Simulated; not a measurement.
Here is the system:

ZnGa2O4:
Space group Fd-3m, origin choice 1 (No. 227); a = 8.328 Å, b = 8.328 Å, c = 8.328 Å, α = 90.00°, β = 90.00°, γ = 90.00°

```csv
atom,site,symmetry,x,y,z
Zn,8b,-43m,0.5000,0.5000,0.5000
Ga,16c,.-3m,0.1250,0.1250,0.1250
O,32e,.3m,0.3634,0.3634,0.3634
```
(The calculation used a cell of 14 atoms; values per cell refer to that cell.)

This is the r²SCAN-relaxed structure.

Problem. All from plane-wave PAW r²SCAN, unless another level is named. Estimate the band gap.

Solution. 3.24 eV (indirect).

Problem. What about the smallest direct gap on the standard path?

Solution. 3.42 eV.

Problem. Next, the formation energy from the elements (no fitted shifts)?

Solution. -1.99 eV/atom.

Problem. Predict the conduction-band minimum.

Solution. at Γ.

Problem. Predict the valence-band maximum.

Solution. on the K–Γ line, 28 % of the way from K.

The cell was relaxed with r²SCAN under the symmetry of its start. The references are the lowest solids computed at this level, not always the standard phases (solids in place of the gases). Scalar-relativistic: spin–orbit coupling is off unless named, which matters more the heavier the elements.

Potentials: the earlier of the program's two PAW sets.
